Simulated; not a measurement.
Mg as a free-standing sheet: computed properties

Mg:
```xyz
1
Lattice="3.0446 0.0000 0.0000 -1.5223 2.6367 0.0000 0.0000 0.0000 26.0000" Properties=species:S:1:pos:R:3 pbc="T T F"
Mg     0.0000     0.0000    13.0000
```
The layer is periodic in x and y and isolated along z.

Method: r²SCAN+D4 in a plane-wave PAW code. Lattice and atoms are relaxed at this level; other levels are named.

**Structure**

```
Property                                     Value
-------------------------------------  -----------
In-plane lattice                       a = 3.045 Å
Distance between the outermost nuclei       0.00 Å
```

**Electronic structure**

```
Item                     Value
--------------------  --------
Electronic character  metallic
Work function          3.65 eV
```

Space group P6/mmm (flat triangular-type). The layer was typed in or built on a layer type; whether it exists free-standing was not checked. It is flat by the symmetry kept. The r²SCAN+D4 relaxation kept the symmetry of its start; its stability against distortions is not shown here. The pairwise dispersion correction was not fitted to metals.

Potentials: the later of the program's two PAW sets.
